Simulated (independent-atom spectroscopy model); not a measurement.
Simulated: refractive index n = 1 − δ + i β from Henke atomic scattering factors, independent atoms; the tables cover 30 eV to 30 keV.

The intended calculation: Ce₃Th₃Si₄, density 7.934 g/cm³, photon energy 17479.3 eV.

Problem. The run returned δ = 4.213e-07 and β = 3.054e-08. What was wrong with the input?

Solution. The density was typed ten times too small, and δ and β scale with it. The sound input gives δ = 4.213e-06 and β = 3.054e-07. The typed input was:

```yaml
formula: Ce3Th3Si4
density: 0.7934   # g/cm3
photon_energy: 17479.3   # eV
```
